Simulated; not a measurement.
**Structures of CrBr$_{2}$: which is lowest?**

Plane-wave DFT with scalar-relativistic PAW potentials, cutoff 420 eV, Γ-centred meshes chosen by cell and gap, Gaussian smearing with energies taken to zero width. Every cell was relaxed (cell and atoms) in a run of its own, within the symmetry of its start. Functional: PBE.

Relaxed structures (starts from databases or built by putting these elements on another compound's sites):
A. P4_2/nmc, 6 atoms in the computed cell, a = 4.665 Å, c = 8.626 Å; sites (symmetry × multiplicity) Cr -4m2 × 2, Br 2mm. × 4; start: built
B. R-3m, 3 atoms in the computed cell, a = 3.838 Å, c = 21.356 Å; sites (symmetry × multiplicity) Cr -3m × 3, Br 3m × 6; start: built
C. P4/mmm, 3 atoms in the computed cell, a = 4.709 Å, c = 3.380 Å; sites (symmetry × multiplicity) Cr 4/mmm × 1, Br mmm. × 2; start: built

**Question.** Rank them by energy. Could pressure change the order?

**Answer.**
| structure | group | E − E(lowest) (meV/atom) | V (Å³/atom) | gap on mesh (eV) |
| --- | --- | --- | --- | --- |
| B | R-3m | 0.0 | 30.26 | 0.00 |
| A | P4_2/nmc | 93 | 31.28 | 0.10 |
| C | P4/mmm | 452 | 24.99 | 0.00 |

B is lowest, 93 meV/atom under A. C is denser by 5.28 Å³/atom, so pressure favours it: ΔE/ΔV, with ΔE in eV and 1 eV/Å³ = 160.2 GPa, gives about 14 GPa for equal enthalpy if both cells were rigid, a rough figure since the two compress differently. Without a dispersion term the weakly bound lowest cell is too large, so ΔV and this pressure are artefacts in part: a slight pressure closes the gap between layers first. Other structures may lie lower than all of these, and vibrations aren't counted.

Moments started parallel, and an antiferromagnetic order may lie lower. Magnetic cells started from one order each; another order can shift an energy by tens of meV per atom.

Timing: 3 timed runs behind this (PBE cell relaxation; inputs of 3 to 6 atoms) needed 62 s to 6.9 min of wall time each, on one thread of Intel Xeon 6975P-C (Granite Rapids) or Intel Xeon Platinum 8488C (Sapphire Rapids), where recorded. Some hosts were shared with other jobs. The program was a development build.
